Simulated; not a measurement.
Q: YGa$_{2}$ in space group P6/mmm (No. 191; Y on 1a, Ga on 2d) is relaxed with DFT-PBE with PAW potentials. What lattice parameters of the conventional cell result?

A: a = 4.215 Å, c = 4.121 Å.

The workflow started from a Materials Project entry (that database holds measured and hypothetical structures alike); the Crystallography Open Database files this formula in space group No. 191, but the cells were not matched. Its standing as an ambient phase is unchecked. Symmetry was held in the PBE relaxation; its stability against distortions is not shown here. No spin polarisation was allowed. Axis ratios of metals converge slowly with the k-mesh, so a and c are less sure than the volume.

Potentials: the earlier of the program's two PAW sets.
